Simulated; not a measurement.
Task: ZnAu (CsCl type, Pm-3m) is relaxed with DFT-r²SCAN with PAW potentials. What lattice parameters of the conventional cell result?

Result: a = 3.149 Å.

The r²SCAN relaxation kept the symmetry of its start. Scalar-relativistic: spin–orbit coupling is off unless named, which matters more the heavier the elements.

Potentials: the later of the program's two PAW sets.
